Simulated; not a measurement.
# Formation energy of ThFeSi (BaPtSb-type structure)

Computed with an electronic-structure code (plane waves, PAW, 420 eV cutoff): PBEsol, scalar-relativistic, collinear spin, 10×10×8 k-mesh, Gaussian smearing of 0.05 eV. The datasets are the program's generated set soft_2.

The start was a prototype's sites filled with these elements, not a measured cell.

It takes space group P-6m2 (No. 187, hexagonal). Conventional cell: a = 4.057 Å, b = 4.057 Å, c = 4.000 Å, α = 90.00°, β = 90.00°, γ = 120.00°. Th (site symmetry -6m2) is surrounded by 6 Fe at 3.08 Å and 6 Si at 3.08 Å. Fe (site symmetry -6m2) is surrounded by 3 Si at 2.34 Å. Around Si (site symmetry -6m2) lie 3 Fe at 2.34 Å. (Shells end 15 % past the nearest neighbour.)

The elements were computed in their standard states with the same datasets, cutoff and functional (metals past bismuth relaxed, though not below 94.5 % of their measured volumes, the rest of the way estimated from pressure and bulk modulus). The compound's run is ferromagnetic, with site spin moments Fe 1.42 μB. Absolute energies hang on the potentials; compare differences alone.

Energy of the relaxed cell (3 atoms, smearing extrapolated to zero): -18127.972 eV. Elements, in eV/atom: Th -13056.138, Fe -4448.849, Si -621.493.

**Question.** What is the formation energy?

**Answer.** [-18127.972 − (1 × -13056.138 + 1 × -4448.849 + 1 × -621.493)] / 3 = -0.50 eV/atom, or -48 kJ per mole of atoms.

The value is for 0 K, without zero-point energy. A negative value shows stability against the elements alone, not against other compounds or structures.

Spin–orbit coupling, which matters for such heavy elements, is left out. The run wasn't fully tested for a lower electronic state. Site moments are of spin, integrated over atomic spheres. Only parallel moments were tried, so the real magnetic order may be another.

Run times: 5 of the runs behind this (inputs of 3 atoms) needed 22 to 43 s of wall time each (median 32 s), on 4 threads (processor not recorded). The program was a development build.
